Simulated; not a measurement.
A scan (energy against volume; even scaling of the relaxed cell, symmetry kept) gave these values. These are PBEsol (plane waves to 420 eV, PAW, scalar-relativistic) values and carry that method's errors.

The bulk modulus at fixed cell shape B₀ (third-order Birch-Murnaghan fit) is 285 GPa, the pressure derivative B₀′ (fit) is 4.4 and the equilibrium volume of the fit comes out as 14.19 Å³/atom.

Of these crystals, all scanned alike, which one is it?
(A) Ca(CdSb)₂ (space group P-3m1)
(B) Si (space group Cmcm)
(C) W₅Si₃ (space group I4/mcm)
(D) NbBr₄ (space group C2/m)

C, W₅Si₃ (space group I4/mcm). The others have, for the bulk modulus at fixed cell shape: Ca(CdSb)2 45.1 GPa, NbBr4 12.1 GPa, Si 81.8 GPa

All were relaxed with their symmetry unable to fall. NbBr4 is run without spin polarisation and with no Hubbard U. Spin-orbit coupling is left out. This structure of Si comes from the Materials Project and wasn't matched to a measured cell, so whether it has been observed is unchecked; the measured ambient cells at hand have space group No. 227. This structure of W5Si3 comes from the Materials Project and wasn't matched to a measured cell, so whether it has been observed is unchecked. W5Si3 is run without spin polarisation. Left out: 2 of 11 points, with atoms too close for the PAW data. With the shape held, the modulus is that of even scaling; a crystal free to change shape is softer.

(A scan under strain: stresses follow from slopes of the energy per volume, elastic moduli from its curvatures.)
